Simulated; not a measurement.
The relaxed structure here is a generated cell of Pd: the first start was made by placing the elements on the sites of a structure type, and the end was not matched to a known phase here, so it may be hypothetical. Known forms of Pd include space group No. 225.

The end point of a relaxation of Pd. Space group I-43d (No. 220), but very close to body-centred cubic, which it would be exactly at x = 1/4. All values below come from PBEsol (plane waves to 420 eV, PAW, scalar-relativistic).

```cif
data_Pd16
_chemical_formula_sum 'Pd16'
_space_group_name_H-M_alt 'I-43d'
_space_group_IT_number 220
_space_group_name_Hall 'I -4bd 2c 3'
_cell_length_a 6.16821
_cell_length_b 6.16821
_cell_length_c 6.16821
_cell_angle_alpha 90.000
_cell_angle_beta 90.000
_cell_angle_gamma 90.000
loop_
_atom_site_label
_atom_site_type_symbol
_atom_site_symmetry_multiplicity
_atom_site_Wyckoff_symbol
_atom_site_fract_x
_atom_site_fract_y
_atom_site_fract_z
_atom_site_occupancy
Pd1 Pd 16 c 0.24309 0.24309 0.24309 1
```
(The calculation used a cell of 8 atoms; values per cell refer to that cell.)

For Pd, the volume per atom is 14.67 Å³ and the band gap is no gap (metallic). The density of states at the Fermi level is about 1.3 states/eV/atom (0.05 eV Fermi–Dirac broadening, 11×11×11 k-mesh) and the shortest distances is Pd–Pd 2.67 Å. The k-mesh comes out as 11×11×11.

The calculation was run without spin polarisation, so it does not test for magnetism.

The run could not lose the symmetry of its start, so the end can be a saddle point.
